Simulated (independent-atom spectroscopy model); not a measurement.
# X-ray reflectivity of ZnO / CuO / Al₂O₃

Model calculation of the specular X-ray reflectivity by Parratt recursion with Névot-Croce roughness and Henke factors; no beam divergence or background; θ is the grazing angle of incidence, not 2θ. Photon energy 8047.8 eV; layers from the top.

```
layer  density (g/cm³)  thickness (nm)  roughness of its top (nm)
  ZnO             5.41            12.4                       0.55
  CuO             5.88            6.39                       0.48
Al₂O₃             3.95       substrate                       0.97
```

(θ (°), log₁₀ R): (0.100, -0.01), (0.150, -0.01), (0.200, -0.01), (0.250, -0.02), (0.300, -0.08), (0.350, -0.56), (0.400, -1.67), (0.450, -1.35), (0.500, -1.59), (0.550, -2.20), (0.600, -2.44), (0.650, -2.31), (0.700, -2.47), (0.750, -2.80), (0.800, -2.94), (0.850, -2.92), (0.900, -3.06), (0.950, -3.38), (1.000, -3.57), (1.050, -3.46), (1.100, -3.46), (1.150, -3.64), (1.200, -3.92), (1.250, -4.07), (1.300, -4.06), (1.350, -4.11), (1.400, -4.24), (1.450, -4.35), (1.500, -4.41), (1.550, -4.51), (1.600, -4.69), (1.650, -4.86), (1.700, -4.90), (1.750, -4.89), (1.800, -4.94), (1.850, -5.08), (1.900, -5.26), (1.950, -5.41), (2.000, -5.49), (2.050, -5.54), (2.100, -5.59), (2.150, -5.65), (2.200, -5.76), (2.250, -5.91), (2.300, -6.09), (2.350, -6.22), (2.400, -6.25), (2.450, -6.27), (2.500, -6.33), (2.550, -6.45), (2.600, -6.62), (2.650, -6.81), (2.700, -6.93), (2.750, -6.98), (2.800, -6.99), (2.850, -7.05), (2.900, -7.16), (2.950, -7.35), (3.000, -7.55), (3.050, -7.71)

The reflectivity stays below one half from 0.35° on. Away from its ends the grid shows 4 minima deeper than 0.02 in log₁₀ R, and log₁₀ R is -7.7 at 3.05°.
